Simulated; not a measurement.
HfTe (CsCl type) was relaxed and computed twice (plane waves, PAW), once with PBE and once with PBEsol.

```tsv
	run 1	run 2
cell	a = b = c = 3.494 Å, α = β = γ = 90.00°	a = 3.542 Å, b = 3.542 Å, c = 3.542 Å, α = 90.00°, β = 90.00°, γ = 90.00°
ΔH_f (eV/atom)	-0.63	-0.52
B₀ by P(V) fit (GPa)	119	107
```

Q: Which run used which functional?

A: Run 1 is PBEsol, run 2 is PBE.

Constructed cells (a structure type filled with these elements, in neither database checked): HfTe, CsCl type. All cells were relaxed under the symmetry of their starts (and spin orders); stability against distortions was not tested throughout. Rows with no word on spin ran without spin polarisation. Scalar-relativistic: spin–orbit coupling is off unless named, which matters more the heavier the elements.

Potentials: the earlier of the program's two PAW sets. The files were generated under PBE; for other functionals the program regenerates the frozen cores, and for LDA and PBEsol the local potential too.

The program is a plane-wave DFT code.

Formation energies count from the lowest solids of the elements computed at the same level, not from gases.
